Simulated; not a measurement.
Task: Each is relaxed and computed with PBE (plane waves, PAW). Which is the only metal?
A) BN, wurtzite
B) GaP, zinc blende
C) AlP, P6_222 (Al on 3d, P on 3c)
D) BP, P4_2/mmc (B on 2c, P on 2e)

Result: D, BP, P4_2/mmc (B on 2c, P on 2e). BP: metal; AlP: gap 0.95 eV (indirect); BN: gap 5.23 eV (indirect); GaP: gap 1.58 eV (direct). Constructed cells (a structure type filled with these elements, in neither database checked): BP, P4_2/mmc (B on 2c, P on 2e); AlP, P6_222 (Al on 3d, P on 3c). Not the usual ambient phase: BN, wurtzite; BP, P4_2/mmc (B on 2c, P on 2e); AlP, P6_222 (Al on 3d, P on 3c). All cells were relaxed under the symmetry of their starts (and spin orders); stability against distortions was not tested throughout. Spin–orbit coupling is left out wherever it is not named.

Potentials: the later of the program's two PAW sets.
